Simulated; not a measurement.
**Question.** LaPd3 (Cu3Au type, space group No. 221) is relaxed with r²SCAN (plane waves, PAW). What lattice parameters of the conventional cell result?

**Answer.** a = 4.201 Å.

Space group Pm-3m (Cu3Au type). The workflow started from a Materials Project entry (that database holds measured and hypothetical structures alike); the Crystallography Open Database files this formula in space group No. 221, but the cells were not matched. Its standing as an ambient phase is unchecked. The cell was relaxed with r²SCAN under the symmetry of its start; its stability against distortions is not shown here. The run is not spin-polarised. Spin–orbit coupling is left out wherever it is not named.

Potentials: the later of the program's two PAW sets.
